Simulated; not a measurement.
Consider the following.

CdO:
```xyz
4
Lattice="4.3459 0.0000 0.0000 0.0000 4.3459 0.0000 0.0000 0.0000 3.6583" Properties=species:S:1:pos:R:3 pbc="T T T"
Cd     2.1729     0.0000     0.5507
Cd     0.0000     2.1729     3.1076
O      0.0000     0.0000     0.0000
O      2.1729     2.1729     0.0000
```

This is the PBE-relaxed structure.

Task: All from plane-wave PAW PBE, unless another level is named. Estimate the electronic character.

Result: metallic (no gap).

Task: And the formation energy from the elements (no fitted shifts)?

Result: -0.72 eV/atom.

Task: And the density of states at the Fermi level?

Result: 0.20 states/eV per atom (mean over ±0.08 eV).

Space group P4/nmm. The cell is a constructed one: a structure type filled with these elements; neither database checked (COD, Materials Project) lists it. It is not the phase usual at ambient conditions (space group No. 225). The PBE relaxation kept the symmetry of its start; its stability against distortions is not shown here. The references are the lowest solids computed at this level, not always the standard phases (solids in place of the gases). Spin–orbit coupling is left out wherever it is not named.

Potentials: the later of the program's two PAW sets.
